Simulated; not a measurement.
CdSiP₂:
```
CELL_PARAMETERS angstrom
     -2.86197     2.86197     5.29091
      2.86197    -2.86197     5.29091
      2.86197     2.86197    -5.29091
ATOMIC_POSITIONS crystal
  Cd 0.75000 0.25000 0.50000
  Cd 0.00000 0.00000 0.00000
  Si 0.25000 0.75000 0.50000
  Si 0.50000 0.50000 0.00000
  P  0.17056 0.12500 0.54556
  P  0.57944 0.62500 0.45444
  P  0.37500 0.82944 0.95444
  P  0.87500 0.42056 0.04556
```

Relaxed with PBE.

Question: Decompose the optical modes at the zone centre into irreducible representations, and say which are infrared and Raman allowed.

Answer: Point group -42m: Γ_opt = A1 + 2A2 + 3B1 + 3B2 + 6E. Infrared: B2, E. Raman: A1, B1, B2, E.

Question: Assign frequencies (DFPT, plane-wave PAW PBE; without the LO–TO term).

Answer: E 66, B1 84, B2 104, E 146, E 238, E 270, A2 283, B2 285, B1 301, A1 308, A2 363, B1 425, E 428, B2 458, E 458 cm⁻¹.

Subscripts of B labels follow the axes of the standard setting.

Space group I-42d (chalcopyrite). Symmetry was held in the PBE relaxation.

Potentials: the later of the program's two PAW sets.
